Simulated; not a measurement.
MoS₂:
Space group R3m, hexagonal axes (No. 160); a = 3.1263 Å, b = 3.1263 Å, c = 17.9741 Å, α = 90.00°, β = 90.00°, γ = 120.00°

```
atom  site  symmetry       x       y       z
----  ----  --------  ------  ------  ------
Mo      3a        3m  0.0000  0.0000  0.0000
S       3a        3m  0.0000  0.0000  0.7530
S       3a        3m  0.0000  0.0000  0.5803
```
(The calculation used a cell of 3 atoms; values per cell refer to that cell.)

Relaxed at zero pressure with DFT-LDA with PAW potentials.

Q: The volume is lowered by 9 % and shape and atoms relax at that volume. What pressure results, and how do the axes share the change?

A: 6.9 GPa; a -1.4 %, b -1.4 %, c -6.4 %; the energy rises by 27 meV/atom.

Q: The gap sampled on the k-mesh is 0.73 eV before. And after?

A: 0.28 eV.

Q: Give the new structure.

A: 
Space group R3m, hexagonal axes (No. 160); a = b = 3.0830 Å, c = 16.8198 Å, α = β = 90.00°, γ = 120.00°

```tsv
atom	site	symmetry	x	y	z
Mo	3a	3m	0.0000	0.0000	0.0001
S	3a	3m	0.0000	0.0000	0.7590
S	3a	3m	0.0000	0.0000	0.5742
```

The phase is kept; no other phase was compared at this pressure.

Symmetry was held in the LDA relaxation; of distortions, only those at the zone centre were tested. The run is not spin-polarised. A crystal of weakly bound layers computed without a dispersion correction: the cell and the soft elastic constants depend strongly on that. Scalar-relativistic: spin–orbit coupling is off unless named, which matters more the heavier the elements.

Potentials: the later of the program's two PAW sets.
